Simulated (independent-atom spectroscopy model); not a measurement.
## X-ray reflectivity of HfO₂ / MgO

Calculated: specular X-ray reflectivity by Parratt recursion with Névot-Croce roughness and Henke factors; no beam divergence or background; θ is the grazing angle of incidence, not 2θ. Photon energy 17479.3 eV; layers from the top.

| layer | density (g/cm³) | thickness (nm) | roughness of its top (nm) |
| --- | --- | --- | --- |
| HfO₂ | 9.53 | 19 | 0.44 |
| MgO | 3.58 | substrate | 0.76 |

(θ (°), log₁₀ R): (0.070, -0.03), (0.090, -0.04), (0.110, -0.05), (0.130, -0.06), (0.150, -0.09), (0.170, -0.14), (0.190, -0.30), (0.210, -1.01), (0.230, -1.14), (0.250, -1.13), (0.270, -1.65), (0.290, -2.17), (0.310, -1.80), (0.330, -1.80), (0.350, -2.16), (0.370, -2.75), (0.390, -2.54), (0.410, -2.34), (0.430, -2.45), (0.450, -2.85), (0.470, -3.24), (0.490, -2.98), (0.510, -2.84), (0.530, -2.97), (0.550, -3.32), (0.570, -3.61), (0.590, -3.42), (0.610, -3.30), (0.630, -3.40), (0.650, -3.69), (0.670, -3.95), (0.690, -3.84), (0.710, -3.73), (0.730, -3.80), (0.750, -4.03), (0.770, -4.25), (0.790, -4.22), (0.810, -4.14), (0.830, -4.18), (0.850, -4.35), (0.870, -4.55), (0.890, -4.58), (0.910, -4.53), (0.930, -4.55), (0.950, -4.68), (0.970, -4.84), (0.990, -4.91), (1.010, -4.90), (1.030, -4.92), (1.050, -5.01)

The reflectivity stays below one half from 0.19° on. Away from its ends the grid shows 7 minima deeper than 0.02 in log₁₀ R, and log₁₀ R is -5.0 at 1.05°.
